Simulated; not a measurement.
A starting guess for Ca:

```xyz
1
Lattice="0.0000 2.7900 2.7900 2.7900 0.0000 2.7900 2.7900 2.7900 0.0000" Properties=species:S:1:pos:R:3 pbc="T T T"
Ca     0.0000     0.0000     0.0000
```

Q: What pressure does the unnamed program at the LDA level (PAW) find here?

A: -2.1 GPa.

Q: Cell and atoms are relaxed under the start's symmetry. What changes?

A: The volume shrinks by 12.4 % and the energy changes by -38 meV/atom; space group Fm-3m. Structure at the end of this first relaxation, on a coarse k-mesh:
```xyz
1
Lattice="0.0000 2.6698 2.6698 2.6698 0.0000 2.6698 2.6698 2.6698 0.0000" Properties=species:S:1:pos:R:3 pbc="T T T"
Ca     0.0000     0.0000     0.0000
```

Symmetry was held in the LDA relaxation.

Potentials: the earlier of the program's two PAW sets. The files were generated under PBE; for other functionals the program regenerates the frozen cores, and for LDA and PBEsol the local potential too.
